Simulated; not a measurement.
**ScGe2P4 as a free-standing sheet: computed properties**

ScGe₂P₄:
```yaml
crystal:
  lattice:
    - [3.65075, 0.00000, 0.00000]
    - [-1.82537, 3.16164, 0.00000]
    - [0.00000, 0.00000, 46.00000]
  atoms:
    - { symbol: P, position: [0.33333, 0.66667, 0.39478] }
    - { symbol: Ge, position: [0.66667, 0.33333, 0.41721] }
    - { symbol: P, position: [0.66667, 0.33333, 0.46677] }
    - { symbol: Sc, position: [0.00000, 0.00000, 0.50000] }
    - { symbol: P, position: [0.33333, 0.66667, 0.53323] }
    - { symbol: Ge, position: [0.33333, 0.66667, 0.58279] }
    - { symbol: P, position: [0.66667, 0.33333, 0.60522] }
```
The layer is periodic in x and y and isolated along z.

Method: r²SCAN+D4 in a plane-wave PAW code. Lattice and atoms are relaxed at this level; other levels are named.

Structure:

| Property | Value |
|---|---|
| In-plane lattice | a = 3.651 Å |
| Distance between the outermost nuclei | 9.68 Å |

Electronic structure:

| Item | Result |
|---|---|
| Electronic character | metallic |
| Work function | 5.80 eV |
| Gap with spin–orbit coupling | none |

Charges:

| Quantity | Value |
|---|---|
| Bader charges | P -1.06 to -0.51, Ge +0.74, Sc +1.65 e |

Space group P-3m1 (MA2Z4 (octahedral core, outer Z over the far inner Z)-type). The layer was typed in or built on a layer type; whether it exists free-standing was not checked. The cell was relaxed with r²SCAN+D4 under the symmetry of its start; whether a distortion lowers the energy is not shown. The workflow began spin-polarised and lost its moments. The results are for the non-magnetic state. The cell computed holds one Sc atom, so antiferromagnetic order between Sc atoms was not within reach. Spin–orbit coupling is left out wherever it is not named.

Potentials: the later of the program's two PAW sets.
